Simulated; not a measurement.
In₂O₃ (corundum, space group No. 167), plane-wave PAW PBEsol, all energies at zero smearing, with the estimated change up to a 700 eV cutoff added, with one set of potentials and settings (totals compare only within such a set). Cell of 10 atoms (4 In, 6 O): -25467.637 eV.

| element | reference phase | E (eV/atom) |
|---|---|---|
| In | I4/mmm, 1 atoms in the cell | -5525.4106 |
| O | C2/m, 4 atoms in the cell, spin-polarised | -558.3554 |

Formation energy per atom, worked out: (-25467.637 − 4×(-5525.4106) − 6×(-558.3554))/10 = -1.586 eV/atom (-153 kJ per mol of atoms), at 0 K, without zero-point energy or fitted corrections.

Space group R-3c (corundum). The workflow started from a Materials Project entry (that database holds measured and hypothetical structures alike); the Crystallography Open Database files this formula in space group No. 167, but the cells were not matched. It is not the phase usual at ambient conditions (space group No. 206). The cell was relaxed with PBEsol under the symmetry of its start; whether a distortion lowers the energy is not shown. The references are the lowest solids computed at this level, not always the standard phases (solids in place of the gases).

Potentials: the later of the program's two PAW sets.
